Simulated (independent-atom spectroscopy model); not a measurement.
Model calculation of the refractive index n = 1 − δ + i β from Henke atomic scattering factors, independent atoms; the tables cover 30 eV to 30 keV.

The intended calculation: Tb₃Ac, density 8.302 g/cm³, photon energy 6930.3 eV.

**Question.** This was typed. What does the program do?

```yaml
formula: Tb3Ac
density: 8.302   # g/cm3
photon_energy: 6.9303   # eV
```

**Answer.** It refuses the input: photon energy outside the tables. The energy was typed in keV where eV is read. The sound input gives δ = 2.616e-05 and β = 2.895e-06.
